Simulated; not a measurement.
SiS2 (space group I-42d): scan of one atom of the cell

SiS$_{2}$ (space group I-42d)

```yaml
crystal:
  lattice:
    - [-2.75119, 2.75119, 4.30181]
    - [2.75119, -2.75119, 4.30181]
    - [2.75119, 2.75119, -4.30181]
  atoms:
    - { symbol: Si, position: [0.75000, 0.25000, 0.50000] }
    - { symbol: Si, position: [0.00000, 0.00000, 0.00000] }
    - { symbol: S, position: [0.10019, 0.12500, 0.47519] }
    - { symbol: S, position: [0.87500, 0.35019, 0.97519] }
    - { symbol: S, position: [0.64981, 0.62500, 0.52481] }
    - { symbol: S, position: [0.37500, 0.89981, 0.02481] }
```

In each cell atom 3 (S, nearest neighbour Si at 2.141 Å; its periodic images, 5.5 Å or more away, move with it) moves by s·(0.577, 0.577, 0.577) (along Cartesian [111]), the rest being held.

Calculation: PBEsol (plane waves to 420 eV, PAW, scalar-relativistic). k mesh 7×7×7 (Γ-centred), Fermi-Dirac smearing 0.05 eV. Energies are smeared free energies. Compression counts positive. F∥ is the force on the atom along that direction. F⊥ is the part of the force across the line. SiS2 was relaxed with its symmetry unable to fall. This is one of several known forms of SiS2; the measured ambient cells at hand have space group No. 72. ΔE is measured from the undisplaced structure.

```
s (Å)   ΔE (meV/cell)  F∥ (eV/Å)  P (GPa)  |F⊥| (eV/Å)
------  -------------  ---------  -------  -----------
-0.430            449      1.808     3.45        2.334
-0.344            302      1.588     2.79        1.881
-0.258            178      1.292     2.10        1.406
-0.172             82      0.922     1.39        0.924
-0.086             21      0.487     0.69        0.451
0.000               0      0.000     0.00        0.000
0.086              22     -0.525    -0.66        0.419
0.172              91     -1.067    -1.27        0.794
0.258             206     -1.609    -1.82        1.120
0.344             367     -2.134    -2.30        1.389
0.430             572     -2.625    -2.70        1.600
```

What the scan shows:

```
Property                                                                                                                                          Value
--------------------------------------------------------  ---------------------------------------------------------------------------------------------
Energy at s = 0.430 Å                                                                                                                      572 meV/cell
Force along the line at s = -0.430 Å                                                                                                          1.81 eV/Å
Symmetry of the curve                                                                               not even: the positive side lies higher at ±0.430 Å
Shape of the curve                                                                       a single well with its minimum at or next to zero displacement
Force constant k = d²E/ds² at s = 0 (finite differences)                                                                                     5.92 eV/Å²
Harmonic estimate at the end of the scan                  ½ks² = 547 meV/cell against the computed 572 meV/cell at s = 0.430 Å and 449 meV/cell at s = -0.430 Å, so the well is clearly anharmonic
```

(A displaced cell: forces are minus the slopes of the energy, force constants its curvatures, and phonons follow from these.)
